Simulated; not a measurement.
## Structure relaxation, VN

The start is a generated cell, VN built in the rocksalt structure type. The structure is fully relaxed (lattice and positions, P = 0) with PBE (plane waves to 420 eV, PAW, scalar-relativistic). The first steps use a coarse 9×9×9 k-mesh.

The start:
```
CELL_PARAMETERS angstrom
      0.00000     2.11115     2.11115
      2.11115     0.00000     2.11115
      2.11115     2.11115     0.00000
ATOMIC_POSITIONS crystal
  N  0.00000 0.00000 0.00000
  V  0.50000 0.50000 0.50000
```
Spin-polarised start, with parallel moments on V.

| Property | Result |
|---|---|
| Initial pressure | -20 GPa (negative: the cell is under tension) |
| Outcome | The space group stays Fm-3m (No. 225) (the run could not lower it); the end is rock salt type, with 2 atoms in the primitive cell |
| Volume change | -7.3 %, from 9.41 to 8.72 Å³/atom |
| Band gap at the end | zero (metallic) |
| Moments at the end | zero (the starting moments vanished) |
| Optimiser moves | 8 |

The end point of the relaxation:

```cif
data_N4V4
_chemical_formula_sum 'N4 V4'
_space_group_name_H-M_alt 'Fm-3m'
_space_group_IT_number 225
_space_group_name_Hall '-F 4 2 3'
_cell_length_a 4.11693
_cell_length_b 4.11693
_cell_length_c 4.11693
_cell_angle_alpha 90.000
_cell_angle_beta 90.000
_cell_angle_gamma 90.000
loop_
_atom_site_label
_atom_site_type_symbol
_atom_site_symmetry_multiplicity
_atom_site_Wyckoff_symbol
_atom_site_fract_x
_atom_site_fract_y
_atom_site_fract_z
_atom_site_occupancy
N1 N 4 a 0.00000 0.00000 0.00000 1
V1 V 4 b 0.50000 0.50000 0.50000 1
```
(The calculation used a cell of 2 atoms; values per cell refer to that cell.)

Final values are on a 19×19×19 k-mesh of the relaxed cell. No spin polarisation in the result: the starting moments vanished.

The run could not lose the symmetry of its start.

All atoms sit on sites fixed by symmetry, so only the cell could relax.
